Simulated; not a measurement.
BN:
```cif
data_BN
_chemical_formula_sum 'B1 N1'
_space_group_name_H-M_alt 'P 1'
_space_group_IT_number 1
_cell_length_a 2.54919
_cell_length_b 2.54919
_cell_length_c 2.54919
_cell_angle_alpha 60.000
_cell_angle_beta 60.000
_cell_angle_gamma 60.000
loop_
_space_group_symop_operation_xyz
  'x, y, z'
loop_
_atom_site_label
_atom_site_type_symbol
_atom_site_fract_x
_atom_site_fract_y
_atom_site_fract_z
_atom_site_occupancy
B1 B 0.00000 0.00000 0.00000 1
N1 N 0.25000 0.25000 0.25000 1
```

Relaxed with PBEsol.

Question: Decompose the optical modes at the zone centre into irreducible representations, and say which are infrared and Raman allowed.

Answer: Point group -43m: Γ_opt = T2. Infrared: T2. Raman: T2.

Question: Assign frequencies (DFPT, the unnamed program at the PBEsol level (PAW); without the LO–TO term).

Answer: T2 1045 cm⁻¹.

Space group F-43m (zinc blende). The cell was relaxed with PBEsol under the symmetry of its start; phonons on a q-mesh show no instability.

Potentials: the earlier of the program's two PAW sets. The files were generated under PBE; for other functionals the program regenerates the frozen cores, and for LDA and PBEsol the local potential too.
